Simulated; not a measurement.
CdSe and its competing phases

Computed with an electronic-structure code, DFT PBE, scalar-relativistic, plane waves, PAW. Settings: cutoff 420 eV, Γ-centred meshes spaced at most about 0.3 Å⁻¹, and about 0.25 Å⁻¹ or finer for metals (2π included), Gaussian smearing. No spin polarisation.

Energies over the elements count from the elements' standard structures at the same level, with no fitted energy shifts.

All energies are static (0 K, no zero-point motion). The reference form of Se is held partly by dispersion forces, which this level lacks.

The competitors are the elements and 2 reference phases of this chemical system (from databases or known types: CdSe, CdSe2), relaxed at the same level; other known phases may be missing.

The candidate was reached from: random cell.

```
Cd Se
1.0
     2.95323    0.00000    0.00000
    -1.47661    2.55757    0.00000
     0.00000    0.00000    6.15100
Cd Se
1 1
Cartesian
  0.0000 0.0000 3.0755
  0.0000 0.0000 0.0000
```

Question: Where does it stand against these competitors?

Answer: Not the lowest form: another structure of the same formula lies lower. Its formation energy is 0.102 eV/atom. The lowest competing phase at this composition is this:

| phase | space group | source | share of atoms | ΔE_f (eV/atom) |
| --- | --- | --- | --- | --- |
| CdSe | F-43m (No. 216) | Materials Project | 1.0000 | -0.633 |

The candidate lies 0.73 eV/atom above this phase (0.74 eV/atom from unrounded values). The candidate matches no cell in the subsets of the Crystallography Open Database and the Materials Project at hand. The margin is far too high for a likely synthesis. The Crystallography Open Database lists this formula in another space group (No. 186).
